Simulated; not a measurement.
Structure from Materials Project entry mp-1062620 (possibly hypothetical), not relaxed further.

An input for Sr2Ir and the output that it gave: DFT, LDA, all-electron LAPW, scalar-relativistic.

Command: `dft run input.yaml --threads 1 --pin off --max-ram 4096MiB --backend cpu --events-out ev --progress --plain --runs-dir out` The run took 34 s on 1 thread of Intel(R) Xeon(R) Platinum 8488C (Sapphire Rapids) (shared host).

```yaml
crystal:
  lattice:
    - [0.0, 3.61222778, 3.61222778]
    - [3.61222778, 0.0, 3.61222778]
    - [3.61222778, 3.61222778, 0.0]
  atoms:
    - { symbol: Sr, position: [0.75, 0.75, 0.75] }
    - { symbol: Sr, position: [0.25, 0.25, 0.25] }
    - { symbol: Ir, position: [0.0, 0.0, 0.0] }
kpoints:
  mp_grid: { grid: [8, 8, 8] }
  band_path:
    path:
      - [0.0, 0.0, 0.0]
      - [0.5, 0.0, 0.5]
      - [0.625, 0.25, 0.625]
      - [0.375, 0.375, 0.75]
      - [0.0, 0.0, 0.0]
      - [0.5, 0.5, 0.5]
      - [0.5, 0.25, 0.75]
      - [0.5, 0.0, 0.5]
    npoints: 14
scf:
  occupations: { method: fermi_dirac, width: 0.05 }
hamiltonian:
  xc: lda
  pseudopotentials: { kind: all_electron, lapw: { basis_error: 0.0005 } }
output:
  forces: true
  stress: true
  eigenvalues: true
  populations: true
  dos: { projected: true, de: 0.2, e_range: [-14, 8] }
```

Output:

```
Sr: projections on atomic orbitals take those of the free atom 1s2 2s2 2p6 3s2 3p6 3d10 4s2 4p6 5s2, of charge +0.00 (hamiltonian.pseudopotentials.projection_atoms)
Ir: projections on atomic orbitals take those of the free atom 1s2 2s2 2p6 3s2 3p6 3d10 4s2 4p6 4d10 4f14 5s2 5p6 5d7 6s2, of charge +0.00 (hamiltonian.pseudopotentials.projection_atoms)
LAPW: plane waves up to 7.035 Å⁻¹, error target 5.0e-4 eV per atom; small_component_spin mean_spin; Sr in spheres of 1.468 Å, 28 of its electrons in bands, Dirac shells []; Ir in spheres of 1.660 Å, 31 of its electrons in bands, Dirac shells []
Engine: dft
Pseudopotentials: kind: all_electron
Pseudopotential: Sr, LAPW, valence charge 28, Koelling and Harmon's equation, gaussian nucleus
Pseudopotential: Ir, LAPW, valence charge 31, Koelling and Harmon's equation, gaussian nucleus
Functional definition: SPW92
  exchange = slater_x
  correlation = pw_c
Crystal: 3 atoms, lattice volume = 94.266 Å³
Basis set: ecut = 188.56576680756197 eV, 537 PW (Γ), exchange–correlation at level 2
Bands: 53, of which v1, the nominal top of the filled ones, is band 44 counted from 1 (43 counted from 0)
Symmetry: 48 space group operations
Space group: Fm-3m (ITA 225), of the structure as read, at distance tolerance 4.6e-5 Å
k-points: 29 of 512
Non-local potential: Sr, projectors of the file, none
Non-local potential: Ir, projectors of the file, none
Initial density: superposition of atomic densities (chi_scale 0.1, normalization cell, long waves kept (reshape's long-wave potential 0.00 eV rms))
Initial wavefunctions: plane waves of lowest kinetic energy (no species holds an atomic orbital)
Functional: x = slater, c = lda
iter 1 solved again at ethr=5.39e-3 eV; its pass at ethr=1.00e-1 eV (dr2=4.69e0 eV) is discarded
SCF iter   1: F=—  HF=-657595.091739 eV  |F-HF|=—  |Δ(HF+E_count)|=         —  Δρ=3.97e-2  dr2=4.69e0  ethr=5.39e-3  ⟨swp⟩=2.0  Hψ=9190  notcnv=0
preconditioner: auto → LDOS  [metal: Δε(μ)=0.040 eV  Ē_g=13.133 eV  σ=0.050 eV  W_gap=0.19  n_scr=26 (ndim 8)  ℏωp=19.1 eV  f_vac=0.084  D(μ)=3.16/eV (n_scr^D=26)  β→1.0]
SCF iter   2: F=—  HF=-657599.287646 eV  |F-HF|=—  |Δ(HF+E_count)|=    4.20e0  Δρ=6.60e-2  dr2=1.05e1  ethr=5.39e-3  ⟨swp⟩=3.0  Hψ=4693  notcnv=0  recentre
SCF iter   3: F=—  HF=-657593.678774 eV  |F-HF|=—  |Δ(HF+E_count)|=    5.61e0  Δρ=2.33e-2  dr2=1.65e0  ethr=5.39e-3  ⟨swp⟩=3.0  Hψ=4591  notcnv=0
iter 4 solved again at ethr=1.65e-5 eV; its pass at ethr=1.90e-3 eV (dr2=1.43e-2 eV) is discarded
SCF iter   4: F=—  HF=-657593.152760 eV  |F-HF|=—  |Δ(HF+E_count)|=   5.26e-1  Δρ=3.37e-3  dr2=1.44e-2  ethr=1.65e-5  ⟨swp⟩=2.0  Hψ=7998  notcnv=0
SCF iter   5: F=—  HF=-657593.129801 eV  |F-HF|=—  |Δ(HF+E_count)|=         —  Δρ=3.95e-3  dr2=3.71e-2  ethr=1.65e-5  ⟨swp⟩=2.0  Hψ=4666  notcnv=0
the basis was enlarged: its passes take 339.6 KiB over the memory plan, 1 of 1 planned eigensolver slots
SCF iter   6: F=—  HF=-657593.118614 eV  |F-HF|=—  |Δ(HF+E_count)|=   1.12e-2  Δρ=1.03e-3  dr2=3.41e-3  ethr=1.65e-5  ⟨swp⟩=3.0  Hψ=4722  notcnv=0
SCF iter   7: F=—  HF=-657593.117606 eV  |F-HF|=—  |Δ(HF+E_count)|=   1.01e-3  Δρ=1.15e-4  dr2=3.50e-5  ethr=3.92e-6  ⟨swp⟩=2.0  Hψ=4666  notcnv=0
SCF iter   8: F=—  HF=-657593.117608 eV  |F-HF|=—  |Δ(HF+E_count)|=   2.17e-6  Δρ=8.60e-5  dr2=1.65e-5  ethr=4.02e-8  ⟨swp⟩=2.9  Hψ=4700  notcnv=0
SCF iter   9: F=—  HF=-657593.117605 eV  |F-HF|=—  |Δ(HF+E_count)|=   2.91e-6  Δρ=3.61e-5  dr2=2.64e-6  ethr=1.89e-8  ⟨swp⟩=2.0  Hψ=4666  notcnv=0
SCF iter  10: F=—  HF=-657593.117605 eV  |F-HF|=—  |Δ(HF+E_count)|=   1.63e-7  Δρ=8.15e-6  dr2=1.08e-7  ethr=3.03e-9  ⟨swp⟩=2.4  Hψ=4677  notcnv=0
SCF iter  11: F=-657593.117605 eV  HF=-657593.117605 eV  |F-HF|=4.89e-9  |Δ(HF+E_count)|=   4.58e-8  Δρ=2.03e-6  dr2=9.04e-9  ethr=1.24e-10  ⟨swp⟩=3.0  Hψ=4715  notcnv=0
SCF 1 converged in 11 iterations: F = -657593.117605 eV  dr2 = 9.04e-9
NSCF: frozen V_eff on 99 k-points
SCF converged after 11 iterations
Free energy (F): -657593.117605 eV
Harris-Foulkes:  -657593.117605 eV  (|F-HF|=4.89e-9)
Internal energy: -657593.092494 eV  (E = F + TS)
E sigma→0 (E₀):  -657593.105049 eV
Entropy (-TS):   -0.025112 eV (-8.371 meV/atom)
Fermi energy:    10.899806 eV
--- Per-component energies (eV) ---
  E_band       = -7385.141720
  E_kinetic    = 726272.741441
  E_xc         = -14725.699611
  E_electrostatic = -1369140.134323  (all electrons and nuclei)
  E_smearing   = -0.025112  (= −TS)
  E_closure    = 0.000000  (closes the sum)
  E_atoms      = -657578.412669  (free atoms, spherical and without spin; not in F)
  Σ components = -657593.117605   (vs F -657593.117605, Δ=0.00e0)
  Basis errors (estimates in eV, not in F): energy 1.9e-4 per atom: plane waves 1.7e-4 (9.9e-5 summed), levels above the bands 1.4e-48, relativity 4.5e-9, radial functions 1.9e-5, core shells 4.6e-7; eigenvalues (radial functions only) 8.0e-7; not estimated: angular momenta, meshes, grids; target (lapw.basis_error) 5.0e-4; muffin-tin radii Sr 1.468 Å, Ir 1.660 Å
--- Forces (eV/Å), atoms counted from 1 ---
  atom   1  Sr     0.00000000     0.00000000    -0.00000000
  atom   2  Sr     0.00000000    -0.00000000    -0.00000000
  atom   3  Ir     0.00000000    -0.00000000    -0.00000000
  max |Σ_I F_I| component: 4.16e-17 eV/Å
--- Stress (GPa, compression-positive) ---
       -3.381522       0.000000      -0.000000
        0.000000      -3.381522       0.000000
       -0.000000       0.000000      -3.381522
  P = ⅓ Tr σ = -3.3815 GPa (-33.815 kbar)
--- Band table (eV; the first three rows and the last of 29) ---
  k-point 0: bands = ["-315.4856", "-315.4856", "-238.5222", "-238.5222", "-238.5222", "-238.5222", "-238.5222", "-238.5222", "-111.0881", "-111.0881", "-111.0881", "-111.0881", "-111.0864", "-111.0864", "-111.0864", "-111.0864", "-111.0864", "-111.0864", "-79.5233", "-43.9642", "-43.9642", "-43.9642", "-43.9530", "-43.9530", "-43.9530", "-43.9393", "-36.3654", "-36.3654", "-36.3654", "-24.0156", "-23.8887", "-6.2750", "-6.2750", "-6.2750", "-5.8544", "-5.8544", "-5.8544", "6.4499", "9.2837", "9.2837", "9.9040", "9.9040", "9.9040", "11.5761", "11.5761", "11.5761", "14.0951", "14.0951", "15.1102", "17.9120", "17.9120", "17.9120", "19.3699"]
  k-point 1: bands = ["-315.4856", "-315.4856", "-238.5222", "-238.5222", "-238.5222", "-238.5222", "-238.5222", "-238.5222", "-111.0881", "-111.0881", "-111.0881", "-111.0881", "-111.0864", "-111.0864", "-111.0864", "-111.0864", "-111.0864", "-111.0864", "-79.5233", "-43.9642", "-43.9642", "-43.9642", "-43.9530", "-43.9530", "-43.9530", "-43.9393", "-36.3655", "-36.3654", "-36.3654", "-24.0104", "-23.8934", "-6.2611", "-6.2604", "-6.2604", "-5.8812", "-5.8720", "-5.8720", "6.6321", "9.3235", "9.3235", "9.8201", "9.8763", "9.8763", "11.3714", "11.7185", "11.7185", "14.1100", "14.1100", "15.6925", "17.0684", "17.4598", "17.4598", "18.4654"]
  k-point 2: bands = ["-315.4856", "-315.4856", "-238.5222", "-238.5222", "-238.5222", "-238.5222", "-238.5222", "-238.5222", "-111.0881", "-111.0881", "-111.0881", "-111.0881", "-111.0864", "-111.0864", "-111.0864", "-111.0864", "-111.0864", "-111.0864", "-79.5233", "-43.9642", "-43.9642", "-43.9642", "-43.9530", "-43.9530", "-43.9530", "-43.9393", "-36.3656", "-36.3654", "-36.3654", "-23.9959", "-23.9068", "-6.2236", "-6.2182", "-6.2182", "-5.9489", "-5.9214", "-5.9214", "7.1275", "9.4238", "9.4238", "9.6515", "9.8150", "9.8150", "10.9520", "12.0943", "12.0943", "14.1931", "14.1931", "15.7774", "16.5732", "16.5732", "16.7437", "17.4109"]
  k-point 28: bands = ["-315.4856", "-315.4856", "-238.5222", "-238.5222", "-238.5222", "-238.5222", "-238.5222", "-238.5222", "-111.0881", "-111.0881", "-111.0881", "-111.0881", "-111.0864", "-111.0864", "-111.0864", "-111.0864", "-111.0864", "-111.0864", "-79.5233", "-43.9642", "-43.9642", "-43.9642", "-43.9530", "-43.9530", "-43.9530", "-43.9393", "-36.3657", "-36.3657", "-36.3655", "-23.9499", "-23.9499", "-6.4031", "-6.3728", "-6.0789", "-6.0789", "-5.7898", "-5.7776", "8.6368", "9.2695", "9.2695", "9.2703", "9.7377", "9.8342", "11.6148", "11.6148", "12.6538", "13.8671", "14.0417", "14.0417", "15.4740", "16.0370", "16.0370", "16.6962"]
--- Löwdin populations: 3 sites ---
  site symbol       q [e]
     0     Sr     36.7967
     1     Sr     36.7967
     2     Ir     78.4429
  spilling = 0.006298 (of n_electrons = 153.000000)
```

Spin polarisation is left out, and whether a magnetic state lies lower isn't shown here.
